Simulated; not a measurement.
**Property card for VO$_{2}$**

VO2:
```yaml
crystal:
  lattice:
    - [4.53652, 0.00000, 0.00000]
    - [0.00000, 4.53652, 0.00000]
    - [0.00000, 0.00000, 2.80395]
  atoms:
    - { symbol: V, position: [0.00000, 0.00000, 0.00000] }
    - { symbol: V, position: [0.50000, 0.50000, 0.50000] }
    - { symbol: O, position: [0.29898, 0.29898, 0.00000] }
    - { symbol: O, position: [0.70102, 0.70102, 0.00000] }
    - { symbol: O, position: [0.20102, 0.79898, 0.50000] }
    - { symbol: O, position: [0.79898, 0.20102, 0.50000] }
```
The run is spin-polarised; directions of the spins, atom by atom: ↓ ↓ 0 0 0 0.

Space group P4_2/mnm (No. 136), rutile; conventional cell a = 4.537 Å, b = 4.537 Å, c = 2.804 Å, α = 90.00°, β = 90.00°, γ = 90.00°.

Method: plane-wave PAW PBEsol. Geometry: relaxed at this level of theory. Other levels are named where they apply.

### Cell and energy

- Volume per atom: 9.62 Å³
- Density: 4.77 g/cm³
- Formation energy from the elements (no fitted shifts): -2.39 eV/atom

### Electronic structure

- Electronic character: metallic (no gap)
- Density of states at the Fermi level: 0.48 states/eV per atom (mean over ±0.08 eV)

### Magnetism

- Magnetic order = ferromagnetic
- Net moment = 0.33 μB per atom

### Mechanics

- Bulk modulus (Birch–Murnaghan fit): 244 GPa
- Pressure derivative B′: 4.9

This is a known high-temperature phase of the composition, computed here at zero pressure and temperature. The cell was relaxed with PBEsol under the symmetry of its start; whether a distortion lowers the energy is not shown. The final state is ferromagnetic, chosen from 5 collinear starts compared on coarse meshes (ties went to the first, and starts can fall back to one state), not a proven ground state. No Hubbard U is applied. The compound may be a true metal, but semilocal functionals without U, or a wrong spin order, can also close a gap. The references are the lowest solids computed at this level, not always the standard phases (solids in place of the gases).

Potentials: the earlier of the program's two PAW sets. The files were generated under PBE; for other functionals the program regenerates the frozen cores, and for LDA and PBEsol the local potential too.
